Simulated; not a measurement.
TiPbO3:
```
CELL_PARAMETERS angstrom
      3.85469     0.00000     0.00000
      0.00000     3.85469     0.00000
      0.00000     0.00000     4.05338
ATOMIC_POSITIONS crystal
  Ti 0.50000 0.50000 0.45566
  Pb 0.00000 0.00000 0.98955
  O  0.50000 0.50000 0.89420
  O  0.50000 0.00000 0.38329
  O  0.00000 0.50000 0.38329
```

Relaxed with LDA.

**Question.** Decompose the optical modes at the zone centre into irreducible representations, and say which are infrared and Raman allowed.

**Answer.** Point group 4mm: Γ_opt = 3A1 + B1 + 4E. Infrared: A1, E. Raman: A1, B1, E.

**Question.** Assign frequencies (DFPT, LDA (plane waves, PAW); without the LO–TO term).

**Answer.** E 79, A1 143, E 191, E 274, B1 281, A1 341, E 509, A1 628 cm⁻¹.

Subscripts of B labels follow the axes of the standard setting.

Space group P4mm. The LDA relaxation kept the symmetry of its start; phonons on a q-mesh show no instability. No spin polarisation was allowed. Spin–orbit coupling is left out wherever it is not named.

Potentials: the later of the program's two PAW sets.
